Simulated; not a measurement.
Relaxed-ion elastic tensor of Cu3Sb in space group P6/mmm (No. 191; Sb on 1a, Cu on 1b, Cu on 2c) in GPa (Voigt order), DFT-PBEsol with PAW potentials; density 6.24 g/cm³, 20.79 Å³ per atom.

|  | 1 | 2 | 3 | 4 | 5 | 6 |
|---|---|---|---|---|---|---|
| 1 | 147 | 65.9 | 7.1 | 0.0 | 0.0 | 0.0 |
| 2 | 65.9 | 147 | 7.1 | 0.0 | 0.0 | 0.0 |
| 3 | 7.1 | 7.1 | 168 | 0.0 | 0.0 | 0.0 |
| 4 | 0.0 | 0.0 | 0.0 | -7.9 | 0.0 | 0.0 |
| 5 | 0.0 | 0.0 | 0.0 | 0.0 | -7.9 | 0.0 |
| 6 | 0.0 | 0.0 | 0.0 | 0.0 | 0.0 | 40.7 |

Problem. Is the crystal mechanically stable?

Solution. No: the smallest eigenvalue of C is -7.9 GPa.

The start of the workflow was typed in or built on a structure type; neither database checked (COD, Materials Project) lists it. Whether it is the stable phase at ambient conditions was not checked. The PBEsol relaxation kept the symmetry of its start. At this level the phase is dynamically unstable (imaginary phonons). The run is not spin-polarised. Its formation energy is positive at this level, so the cell may be metastable or incomplete. As this level gives no gap, shear constants depend on the k-mesh and smearing (Fermi–Dirac, 0.1 eV here). Scalar-relativistic: spin–orbit coupling is off unless named, which matters more the heavier the elements.

Potentials: the earlier of the program's two PAW sets. The files were generated under PBE; for other functionals the program regenerates the frozen cores, and for LDA and PBEsol the local potential too.
